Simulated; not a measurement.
ZrMoC2: what symmetry allows forces and stress to be

```yaml
crystal:
  lattice:
    - [1.87634, 0.62527, 5.43516]
    - [-1.35052, 0.80621, 5.24307]
    - [0.41961, -1.98140, 5.43588]
  atoms:
    - { symbol: Zr, position: [0.50000, 0.50000, 0.50000] }
    - { symbol: Mo, position: [0.00000, 0.00000, 0.00000] }
    - { symbol: C, position: [0.25136, 0.27089, 0.24667] }
    - { symbol: C, position: [0.74864, 0.72911, 0.75333] }
```

Theory: DFT PBEsol, scalar-relativistic, plane waves, PAW.

Plane waves to 420 eV, a k mesh through Γ of 14×14×14 on the computed 4-atom cell and Gaussian smearing (0.10 eV); no spin polarisation.

This distorted cell has space group P-1, with 2 operations.

Question: Without a calculation: in which directions can each atom feel a force?

Answer: A force must be left unchanged by every operation that keeps its atom in place, so it lies in the space that those operations leave fixed. Atoms that the group maps onto each other feel forces of one size.
```tsv
atom	site symmetry	operations at the site	equivalent to atom	allowed force (Cartesian)
Zr1	-1	2	1	none
Mo2	-1	2	2	none
C3	1	1	3	any direction
C4	1	1	3	any direction
```

That leaves 3 independent force components of 12. A relaxation in this cell that keeps the symmetry moves the atoms in these directions alone.

Question: And the stress tensor?

Answer: It must be invariant under the point group, which leaves 6 independent components.

Question: Do the computed values obey this?

Answer: Yes. Forces (eV/Å):
```
Zr1  0.000  0.000  0.000
Mo2  0.000  0.000  0.000
C3   0.512 -0.340 -0.315
C4  -0.512  0.340  0.315
```

Stress (GPa, compression positive, xx yy zz yz xz xy): -9.87 1.67 -11.32 10.42 -17.50 16.17. The program imposes the same operations on density, forces and stress, so this confirms the analysis and is no independent test of the calculation.

Run time: the PBEsol single point behind this (4 atoms in its input) took 57 s (wall time) on one thread (processor not recorded). The program was a development build.
